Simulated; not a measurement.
MoS2:
```yaml
crystal:
  lattice:
    - [3.17222, 0.00000, 0.00000]
    - [-1.58611, 2.74722, 0.00000]
    - [0.00000, 0.00000, 6.86857]
  atoms:
    - { symbol: Mo, position: [0.00000, 0.00000, 0.00000] }
    - { symbol: S, position: [0.33333, 0.66667, 0.22629] }
    - { symbol: S, position: [0.33333, 0.66667, 0.77371] }
```

Relaxed with r²SCAN+D4.

Give charges and volumes of the independent atoms from Bader basins, r²SCAN+D4 (plane waves, PAW).



| atom | Bader charge (e) | Bader volume (Å³) |
|---|---|---|
| Mo1 | +1.32 | 12.3 |
| S2 | -0.66 | 23.7 |

Space group P-6m2. The first step of the workflow began from a Materials Project structure, measured or hypothetical; the Crystallography Open Database copy checked does not list it. It is not the phase usual at ambient conditions (space group No. 160, 194). The cell keeps a stress of up to 0.2 GPa. Symmetry was held in the r²SCAN+D4 relaxation. At this level the phase is mechanically unstable. No spin polarisation was allowed.

Potentials: the later of the program's two PAW sets.
